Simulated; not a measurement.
Input file for the program:

Input:
```yaml
crystal:
  lattice:
    - [5.2984021645, 3.7430674615, 0.0]
    - [-5.2984021645, 3.7430674615, 0.0]
    - [-0.932117332, 0.0, 4.8765540504]
  atoms:
    - { symbol: Zn, position: [0.7849106835, 0.6316808604, 0.3152499437] }
    - { symbol: Zn, position: [0.6316808604, 0.7849106835, 0.6847500563] }
    - { symbol: Zn, position: [0.2150893165, 0.3683191396, 0.6847500563] }
    - { symbol: Zn, position: [0.3683191396, 0.2150893165, 0.3152499437] }
    - { symbol: Co, position: [0.0, 0.0, 0.5] }
    - { symbol: Zn, position: [0.9967178912, 0.6439097234, 0.7999699968] }
    - { symbol: Zn, position: [0.6439097234, 0.9967178912, 0.2000300032] }
    - { symbol: Zn, position: [0.0032821088, 0.3560902766, 0.2000300032] }
    - { symbol: Zn, position: [0.3560902766, 0.0032821088, 0.7999699968] }
    - { symbol: Zn, position: [0.2223053617, 0.7776946383, 0.3704384181] }
    - { symbol: Zn, position: [0.7776946383, 0.2223053617, 0.6295615819] }
    - { symbol: Zn, position: [0.6131280445, 0.3868719555, 0.9333564834] }
    - { symbol: Zn, position: [0.3868719555, 0.6131280445, 0.0666435166] }
    - { symbol: Zn, position: [0.0, 0.0, 0.0] }
kpoints:
  mp_grid: { grid: [7, 7, 9] }
  band_path:
    path:
      - [[0.0, 0.0, 0.0], [0.3793271361, 0.3793271361, 0.0]]  # Γ-C
      - [[-0.3793271361, 0.6206728639, 0.0], [-0.5, 0.5, 0.0], [0.0, 0.0, 0.0], [-0.5, 0.5, 0.5], [-0.3275038566, 0.6724961434, 0.5]]  # C_2-Y_2-Γ-M_2-D
      - [[0.3275038566, 0.3275038566, 0.5], [0.0, 0.0, 0.5], [0.0, 0.0, 0.0]]  # D_2-A-Γ
      - [[0.0, 0.5, 0.5], [0.0, 0.0, 0.0], [0.0, 0.5, 0.0]]  # L_2-Γ-V_2
    npoints: 7
hamiltonian:
  xc: r2scan
  pseudopotentials: { kind: paw }
scf:
  n_extra_bands: 28
  convergence: { dr2_threshold: 0.0000000001 }
  occupations: { method: gaussian, width: 0.1 }
checkpoint: { write: metal.run }
output:
  forces: true
  stress: true
  eigenvalues: true
  cutoff_correction: 700 eV
  dos:
    e_range: [-15.0, 12.0]
    de: 0.05
    nscf_kmesh: { grid: [10, 10, 13] }
    projected: { site_lists: { cell: [Co, Zn] } }
```

Output (shortened):

```
Pseudopotential: Zn, paw, valence charge 12
Pseudopotential: Co, paw, valence charge 17
Functional definition: r2SCAN
Crystal: 14 atoms, lattice volume = 193.426 Å³
Basis set: ecut = 500 eV, 4895 PW (Γ), exchange–correlation on 192×192×160 points (64 copies of the dense FFT grid, shifted against one another)
Bands: 115, of which v1, the nominal top of the filled ones, is band 87 counted from 1 (86 counted from 0)
Symmetry: 4 space group operations
Space group: C2/m (ITA 12), of the structure as read, at distance tolerance 5.8e-5 Å
k-points: 128 of 441
SCF iter   1: F=—  HF=-48366.007371 eV  |F-HF|=—  |Δ(HF+E_count)|=         —  Δρ=2.56e-2  dr2=7.73e-1  dr2_τ=5.86e-2  ethr=1.77e-3  ⟨swp⟩=5.4  Hψ=60995  notcnv=0  defer=1564
preconditioner: auto → Kerker (q_TF=auto, 2.678 Å⁻¹)
SCF iter   2: F=—  HF=-48366.008038 eV  |F-HF|=—  |Δ(HF+E_count)|=   6.67e-4  Δρ=2.84e-2  dr2=1.23e0  dr2_τ=1.07e-2  ethr=4.47e-4  ⟨swp⟩=2.9  Hψ=29531  notcnv=0  defer=2693
SCF iter   3: F=—  HF=-48365.994719 eV  |F-HF|=—  |Δ(HF+E_count)|=   1.33e-2  Δρ=2.60e-2  dr2=1.14e0  dr2_τ=4.72e-3  ethr=4.47e-4  ⟨swp⟩=3.0  Hψ=24456  notcnv=0  defer=2693
SCF iter   4: F=—  HF=-48365.944165 eV  |F-HF|=—  |Δ(HF+E_count)|=   5.06e-2  Δρ=1.19e-2  dr2=2.51e-1  dr2_τ=8.68e-3  ethr=4.47e-4  ⟨swp⟩=2.0  Hψ=17852  notcnv=0  defer=2693
SCF iter   5: F=—  HF=-48365.926964 eV  |F-HF|=—  |Δ(HF+E_count)|=   1.72e-2  Δρ=1.08e-3  dr2=2.51e-3  dr2_τ=1.10e-4  ethr=1.45e-4  ⟨swp⟩=2.0  Hψ=13114  notcnv=0  defer=2693
SCF iter   6: F=—  HF=-48365.927425 eV  |F-HF|=—  |Δ(HF+E_count)|=   4.61e-4  Δρ=4.58e-4  dr2=9.55e-4  dr2_τ=6.51e-6  ethr=1.45e-6  ⟨swp⟩=2.0  Hψ=23065  notcnv=0  defer=2693
SCF iter   7: F=—  HF=-48365.927706 eV  |F-HF|=—  |Δ(HF+E_count)|=   2.81e-4  Δρ=1.62e-3  dr2=4.80e-3  dr2_τ=3.53e-5  ethr=5.52e-7  ⟨swp⟩=2.0  Hψ=23105  notcnv=0  defer=2693  recentre
SCF iter   8: F=—  HF=-48365.927513 eV  |F-HF|=—  |Δ(HF+E_count)|=   1.93e-4  Δρ=6.69e-4  dr2=8.71e-4  dr2_τ=5.57e-6  ethr=5.52e-7  ⟨swp⟩=2.0  Hψ=22257  notcnv=0  defer=2693
SCF iter  20: F=-48365.927533 eV  HF=-48365.927533 eV  |F-HF|=1.46e-11  |Δ(HF+E_count)|=  1.46e-11  Δρ=5.81e-8  dr2=7.48e-12  dr2_τ=6.85e-14  ethr=1.00e-12  ⟨swp⟩=12.9  Hψ=89292  notcnv=0
SCF 1 converged in 20 iterations: F = -48365.927533 eV  dr2 = 7.48e-12
NSCF: frozen V_eff on 67 k-points
NSCF: frozen V_eff on 361 k-points
SCF converged after 20 iterations
Free energy (F): -48365.927533 eV
Harris-Foulkes:  -48365.927533 eV  (|F-HF|=1.46e-11)
Internal energy: -48365.912853 eV  (E = F + TS)
E sigma→0 (E₀):  -48365.920193 eV
Entropy (-TS):   -0.014680 eV (-1.049 meV/atom)
Estimated correction to a cutoff of 700 eV: -0.006070 eV
Fermi energy:    12.504186 eV
--- Per-component energies (eV) ---
  E_band       = 417.932001
  E_kinetic    = 2159.432342
  E_local      = -23205.872364  (includes V_loc(G=0)·N_el)
  E_nonlocal   = 8435.658371
  E_hartree    = 9838.325485
  E_xc         = -1782.365626
  E_vxc        = -949.754840  (∫ρ·V_xc dr)
  E_paw        = -25522.465433  (= ΣΔE_a)
  E_vpaw       = -5754.939464  (= ΣTr[D̂ρ^β])
  E_aug_tail   = -0.000608  (compensation charges beyond the density's cutoff)
  E_vtau       = 56.757623  (kinetic-family band-sum trace: ∫τ·v_τ [+ j·A + Jᵃ·Aᵃ] dr)
  E_ewald      = -18285.955771
  E_core_change = -2.669250  (= ΣΔE_core)
  E_smearing   = -0.014680  (= −TS)
  E_closure    = 0.000000  (closes the sum)
  Σ components = -48365.927533   (vs F -48365.927533, Δ=0.00e0)
  [band-id]    e_kinetic+e_local+e_nonlocal+2·e_hartree+e_vxc+e_vpaw+e_augmentation_tail+e_vtau = 417.932029   (vs E_band 417.932001, Δ=2.84e-5)
--- Forces (eV/Å), atoms counted from 1 ---
  atom   1  Zn    -0.00020470     0.00073800     0.00010576
  atom   2  Zn     0.00020470     0.00073800    -0.00010576
  atom   3  Zn     0.00020470    -0.00073800    -0.00010576
  atom   4  Zn    -0.00020470    -0.00073800     0.00010576
  atom   5  Co     0.00000000     0.00000000     0.00000000
  atom   6  Zn    -0.00058902    -0.00018265    -0.00000719
  atom   7  Zn     0.00058902    -0.00018265     0.00000719
  atom   8  Zn     0.00058902     0.00018265     0.00000719
  atom   9  Zn    -0.00058902     0.00018265    -0.00000719
  atom  10  Zn     0.00064670     0.00000000     0.00060337
  atom  11  Zn    -0.00064670     0.00000000    -0.00060337
  atom  12  Zn     0.00077214     0.00000000     0.00016920
  atom  13  Zn    -0.00077214     0.00000000    -0.00016920
  atom  14  Zn     0.00000000     0.00000000     0.00000000
  max |Σ_I F_I| component: 0.0 eV/Å
--- Stress (GPa, compression-positive) ---
        0.000078       0.000000       0.006573
        0.000000      -0.005415       0.000000
        0.006573       0.000000       0.002371
  P = ⅓ Tr σ = -0.0010 GPa (-0.010 kbar)
--- Band table (eV; the first three rows and the last of 128) ---
  k-point 0: bands = ["-85.5797", "-47.4963", "-47.4356", "-47.3952", "1.0272", "3.5370", "3.5476", "3.5730", "3.6352", "3.6373", "3.6764", "3.6828", "3.7283", "3.8019", "3.8401", "3.8527", "3.8832", "3.9269", "3.9438", "3.9935", "3.9955", "4.0060", "4.0265", …
  k-point 1: bands = ["-85.5797", "-47.4963", "-47.4356", "-47.3952", "1.1109", "3.5214", "3.5459", "3.5716", "3.6201", "3.6300", "3.6672", "3.6925", "3.7635", "3.7971", "3.8038", "3.8326", "3.8775", "3.8911", "3.9886", "3.9968", "4.0033", "4.0121", "4.0575", …
  k-point 2: bands = ["-85.5797", "-47.4963", "-47.4356", "-47.3952", "1.3588", "3.4949", "3.5281", "3.5476", "3.6051", "3.6237", "3.6617", "3.7065", "3.7500", "3.7876", "3.7907", "3.8234", "3.8485", "3.8841", "3.9592", "3.9927", "4.0040", "4.0475", "4.0582", …
  k-point 127: bands = ["-85.5797", "-47.4963", "-47.4356", "-47.3952", "2.0572", "2.9500", "3.3333", "3.3591", "3.5738", "3.5827", "3.6127", "3.6356", "3.7293", "3.7464", "3.7751", "3.8321", "3.8394", "3.9010", "3.9223", "3.9608", "3.9758", "3.9786", …
```

Cost: very roughly 15 core-minutes on shared cores.

The workflow started from an entry of the Crystallography Open Database (COD). Whether it is the stable phase at ambient conditions was not checked. Symmetry was held in the r²SCAN relaxation; whether a distortion lowers the energy is not shown. The run is not spin-polarised.

Potentials: the later of the program's two PAW sets.

The program is a plane-wave DFT code.
